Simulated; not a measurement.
# Structure search for Ti₂SiS

Theory: DFT PBE, scalar-relativistic, plane waves, PAW. All cells share a 420 eV cutoff and Γ-centred k meshes spaced at most about 0.3 Å⁻¹ (about 0.25 or finer for metals, 2π included). No spin polarisation.

Energies over the elements count from the elements' standard structures at the same level, with no fitted energy shifts.

All energies are static (0 K, no zero-point motion). Larger cells and other orderings weren't all tried, so the list isn't exhaustive. The reference form of S is held partly by dispersion forces, which this level lacks.

Invented guesses were relaxed alike, and ends that match in structure were merged. ΔE counts from the first row. Coordination counts S or Si atoms around Ti (for each partner element, those within 1.25 times its shortest distance or 1.15 times the sum of covalent radii, where it is the nearest in units of that sum or under 1.3; a plus sign parts groups by distance over the sum of covalent radii). The ends were matched against large subsets of the Crystallography Open Database and the Materials Project, so a missing match doesn't prove that a structure is unreported.

| # | reached from | type and space group | atoms | Å³/atom | coordination | ΔE (meV/atom) | gap on mesh (eV) | in databases |
| --- | --- | --- | --- | --- | --- | --- | --- | --- |
| 1 | Ti2InN type (P6_3/mmc) | P6_3/mmc (No. 194) | 8 | 15.8 | Ti 6 | 0 | 0.00 | no match |
| 2 | Ce2SbTe type (P4/mmm) | P4/mmm (No. 123) | 4 | 15.9 | Ti 6 | 85 | 0.00 | no match |
| 3 | CuNiSb2 type (P-3m1) | P-3m1 (No. 164) | 4 | 16.2 | Ti 6 | 240 | 0.00 | no match |
| 4 | NaLi2N type (P6/mmm) | P6/mmm (No. 191) | 4 | 19.6 | Ti 3+6 | 1491 | 0.00 | no match |

The lowest: Space group P6_3/mmc (No. 194), hexagonal, a = 3.472 Å, c = 12.072 Å. Ti is surrounded by 3 S at 2.41 Å and 3 Si at 2.61 Å; Si is surrounded by 6 Ti at 2.61 Å; S is surrounded by 6 Ti at 2.41 Å. Its energy over the elements is −0.95 eV/atom. A negative formation energy is needed for stability but isn't enough: competing phases decide. An observed structure of this formula, if there is one, may be missing.

```
CELL_PARAMETERS angstrom
3.47214 0.00000 0.00000
-1.73607 3.00697 0.00000
0.00000 0.00000 12.07205
ATOMIC_POSITIONS crystal
Ti 0.66667 0.33333 0.38869
Ti 0.33333 0.66667 0.61131
Ti 0.33333 0.66667 0.88869
Ti 0.66667 0.33333 0.11131
Si 0.66667 0.33333 0.75000
Si 0.33333 0.66667 0.25000
S 0.00000 0.00000 0.00000
S 0.00000 0.00000 0.50000
```

The second: Space group P4/mmm (No. 123), tetragonal, a = 3.549 Å, c = 5.037 Å. Ti on its first site has 4 S at 2.51 Å and 2 Si at 2.52 Å; Ti on its second site has 4 Si at 2.51 Å and 2 S at 2.52 Å; around Si lie 6 Ti at 2.51–2.52 Å; S has 6 Ti at 2.51–2.52 Å. Counting S or Si atoms around Ti, the first and the second both have Ti 6. Shaken at random and relaxed again, row 2 came back. Cells without such a test can be saddle points. Some structure types and database cells were kept out of the candidates from the start, so a known form may be missing.
